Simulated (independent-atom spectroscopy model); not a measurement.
LaCBr: X-ray fluorescence

Material: LaCBr, density 4.889 g/cm³ (from a DFT-relaxed cell). Simulated primary fluorescence of a thick homogeneous sample (Sherman equation, xraylib cascade cross sections); no secondary enhancement or detector response. Only a fixed set of main lines is modelled (Kα, Kβ; from Sc Lℓ, Lη, Lα, Lβ1-4,6,15, Lγ1-3; from Gd Mα and Mβ, which are rough), and Siegbahn partners within 80 eV are merged at their weighted mean. Lines under 1 keV or 0.3 % are left out.

Input settings:

```yaml
task: "xrf"
elements: ["La", "C", "Br"]
counts: [1, 1, 1]
density: 4.889   # g/cm^3
photon_energy: 8.048   # keV
incidence_angle: 90   # deg
take_off_angle: 30   # deg
```

Conditions: 8.048 keV photons, incidence 90°, take-off 30° from the surface.

| energy (keV) | assignment | relative intensity | depth (μm) |
| --- | --- | --- | --- |
| 1.481 | Br Lα1,2 | 0.45 | 0.29 |
| 4.121 | La Lℓ | 3.1 | 1.8 |
| 4.529 | La Lη | 1.4 | 2.2 |
| 4.649 | La Lα1,2 | 100.0 | 2.3 |
| 5.042 | La Lβ1 | 63.3 | 2.7 |
| 5.062 | La Lβ4 | 7.8 | 2.7 |
| 5.143 | La Lβ3 | 12.4 | 2.8 |
| 5.212 | La Lβ6 | 1.1 | 2.8 |
| 5.384 | La Lβ2,15 | 21.2 | 3.0 |
| 5.792 | La Lγ1 | 8.1 | 2.0 |
| 6.069 | La Lγ2,3 | 3.2 | 1.8 |

The depth is the 1/e sampling depth of each line in this geometry.

Question: How do the shares of the listed intensity compare with the atomic fractions?

Answer: La: 99.8 % of the intensity, 33.3 % of the atoms; Br: 0.2 % of the intensity, 33.3 % of the atoms. Excitation, fluorescence yield and absorption in the matrix differ from line to line. No peak is listed for C (not excited, outside the range or under the cut).
